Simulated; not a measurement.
NiH₂O₂:
```yaml
crystal:
  lattice:
    - [3.07379, 0.00000, 0.00000]
    - [-1.53689, 2.66198, 0.00000]
    - [0.00000, 0.00000, 8.44720]
  atoms:
    - { symbol: Ni, position: [0.00000, 0.00000, 0.00000] }
    - { symbol: H, position: [0.33333, 0.66667, 0.26833] }
    - { symbol: H, position: [0.66667, 0.33333, 0.23167] }
    - { symbol: O, position: [0.33333, 0.66667, 0.38479] }
    - { symbol: O, position: [0.66667, 0.33333, 0.11521] }
    - { symbol: Ni, position: [0.00000, 0.00000, 0.50000] }
    - { symbol: H, position: [0.33333, 0.66667, 0.76833] }
    - { symbol: H, position: [0.66667, 0.33333, 0.73167] }
    - { symbol: O, position: [0.33333, 0.66667, 0.88479] }
    - { symbol: O, position: [0.66667, 0.33333, 0.61521] }
```

Relaxed with LDA. The run started spin-polarised and ended antiferromagnetic, with the Ni moments parallel within a layer and alternating from layer to layer.

**Question.** Map the valence electron density (e/Å³), cut off at 3 on the plane through (0.000, 0.000, 0.000) spanned by u = [0, 0, 1] and v = [1, -1, 0] in lattice vectors, from DFT-LDA with PAW potentials.

**Answer.** x is the fraction of u, y of v (the angle between them is 90°; rows are the nearest grid lines); atoms in the plane: Ni at (0.00, 0.00), H at (0.27, 0.33), H at (0.23, 0.67), O at (0.38, 0.33), O at (0.12, 0.67), Ni at (0.50, 0.00), H at (0.77, 0.33), H at (0.73, 0.67), O at (0.88, 0.33), O at (0.62, 0.67).
```
|@@@@:           :@@@@@@:           :@@@@|
|@@@%:           :%@@@@%:           :%@@@|
|@@@=.           .=@@@@=.           .=@@@|
|-:....           ..-:....           ..--|
|...:::..           ...:::..           ..|
| .:=**=:..          .:=**=:..           |
| .=@@@@+-:.         .=@@@@+-:.          |
| :*@@@@@*=:.        :*@@@@@*=:.         |
| :#@@@@@#*-.        :#@@@@@#*-.         |
| .=@@@@+-:.         .=@@@@+-:.          |
| .:=**=:..          .:=**=:..           |
|  ..::..             ..::..             |
|             ..::..             ..::..  |
|           ..:=**=:.          ..:=**=:. |
|          .:-+@@@@=.         .:-+@@@@=. |
|         .-*#@@@@@#:        .-*#@@@@@#: |
|         .:=*@@@@@*:        .:=*@@@@@*: |
|          .:-+@@@@=.         .:-+@@@@=. |
|           ..:=**=:.          ..:=**=:. |
|..           ..:::...           ..:::...|
|--..           ....:-..           ....:-|
|@@@=.           .=@@@@=.           .=@@@|
|@@@%:           :%@@@@%:           :%@@@|
|@@@@:           :@@@@@@:           :@@@@|
```
Scale: ten equal steps from 0.029 (start of ' ') to 3.00 (end of '@'), in the order ' .:-=+*#%@'; x runs from 0.000 to 1.00, y from 0.000 (bottom) to 1.00 (top).

The density is the valence pseudo-density with augmentation charge, so density and ELF within about 1 Å of a nucleus are not all-electron values.

Space group P-3m1. The workflow started from a Materials Project entry (that database holds measured and hypothetical structures alike); the Crystallography Open Database copy checked does not list it. Its standing as an ambient phase is unchecked. The cell was relaxed with LDA under the symmetry of its start, as lowered by the spin order; whether a distortion lowers the energy is not shown. Spin order of the final state: antiferromagnetic, chosen from 5 collinear starts compared on coarse meshes (ties went to the first, and starts can fall back to one state), not a proven ground state. No Hubbard U is applied. A crystal of weakly bound layers computed without a dispersion correction: the cell and the soft elastic constants depend strongly on that.

Potentials: the later of the program's two PAW sets.
